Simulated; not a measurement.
Ta2BN in space group R-3m (No. 166; Ta on 6c, N on 3b, B on 3a) at seven volumes, DFT-PBEsol with PAW potentials, shape and atoms relaxed at each. One row is withheld.

```json
[
 {"V (Å³/atom)": "10.198", "P (GPa)": "34.85"},
 {"V (Å³/atom)": "10.535", "P (GPa)": "?"},
 {"V (Å³/atom)": "10.871", "P (GPa)": "9.82"},
 {"V (Å³/atom)": "11.207", "P (GPa)": "0.01"},
 {"V (Å³/atom)": "11.543", "P (GPa)": "-8.36"},
 {"V (Å³/atom)": "11.879", "P (GPa)": "-15.49"},
 {"V (Å³/atom)": "12.216", "P (GPa)": "-21.55"}
]
```

Fit the shown pressures and predict the withheld one.

Third-order Birch–Murnaghan: P = (3/2)B₀(x^(7/2) − x^(5/2))[1 + (3/4)(B′ − 4)(x − 1)] with x = (V₀/V)^(2/3). Least squares on the six rows gives V₀ = 11.207 Å³/atom, B₀ = 301.2 GPa, B′ = 4.31. At V = 10.535, x = 1.0421 and P = 21.28 GPa. The run itself gave 21.33 GPa.

The start of the workflow was typed in or built on a structure type; neither database checked (COD, Materials Project) lists it. Whether it is the stable phase at ambient conditions was not checked. The cell was relaxed with PBEsol under the symmetry of its start; its stability against distortions is not shown here. The run is not spin-polarised. Spin–orbit coupling is left out wherever it is not named.

Potentials: the earlier of the program's two PAW sets. The files were generated under PBE; for other functionals the program regenerates the frozen cores, and for LDA and PBEsol the local potential too.
